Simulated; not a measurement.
Starting cell, SrSnO$_{3}$ (cubic perovskite):

```yaml
crystal:
  lattice:
    - [4.06001, 0.00000, 0.00000]
    - [0.00000, 4.06001, 0.00000]
    - [0.00000, 0.00000, 4.06001]
  atoms:
    - { symbol: Sr, position: [0.50000, 0.50000, 0.50000] }
    - { symbol: Sn, position: [0.00000, 0.00000, 0.00000] }
    - { symbol: O, position: [0.50000, 0.00000, 0.00000] }
    - { symbol: O, position: [0.00000, 0.50000, 0.00000] }
    - { symbol: O, position: [0.00000, 0.00000, 0.50000] }
```

In this cell atom 3 (O, nearest neighbour Sn at 2.030 Å; its periodic images, 4.1 Å or more away, move with it) is moved by s along Cartesian [110], unit vector (0.707, 0.707, 0.000); all other atoms and the cell stay fixed.

Calculation: r2SCAN (plane waves to 500 eV, PAW, scalar-relativistic). k mesh 7×7×7 (Γ-centred), Fermi-Dirac smearing 0.05 eV. E stands for the smeared free energy. F⊥ is the part of the force across the line. SrSnO3 was relaxed with its symmetry unable to fall. This is one of several known forms of SrSnO3; the measured ambient cells at hand have space group No. 62. The zero of ΔE is the undisplaced structure.

Question: What ΔE (meV/cell) and |F⊥| (eV/Å) does the calculation give at s (Å) = -0.328, -0.164, 0.082, 0.246, 0.328?

Answer: 
```tsv
s (Å)	ΔE (meV/cell)	|F⊥| (eV/Å)
-0.328	816	4.880
-0.164	197	2.076
0.082	49	0.992
0.246	450	3.343
0.328	816	4.880
```

(A displaced cell: forces are minus the slopes of the energy, force constants its curvatures, and phonons follow from these.)
